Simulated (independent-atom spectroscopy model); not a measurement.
# Angle-resolved photoemission from 0.52 nm ZnSe on MgO

Simulated: angle-resolved photoelectron peak ratio of a uniform film on a substrate, with effective attenuation lengths from TPP-2M inelastic mean free paths (nominal band gaps) corrected for elastic scattering by the single-scattering albedo, Dirac-Hartree-Slater cross sections, magic-angle geometry in the dipole approximation. Angles are from the surface normal. Film ZnSe (4.68 g/cm³) on MgO (3.58 g/cm³), photon energy 9251.7 eV, peaks Se 2s (film) and Mg 1s (substrate).

Attenuation lengths: 9.90 nm for the film peak in the film, 10.3 nm for the substrate peak in the film and 12.8 nm in the substrate.

The ratio is R = R∞·[1 − exp(−d/(L_f cos θ))]/exp(−d/(L_s cos θ)), with L_f and L_s the first two lengths and R∞ = 0.8301 the ratio of the bulk signals, which holds the third.

```csv
emission angle (°),film/substrate ratio
0,0.0447
10,0.0454
20,0.0476
30,0.0518
40,0.0588
45,0.0639
50,0.0705
55,0.0794
```
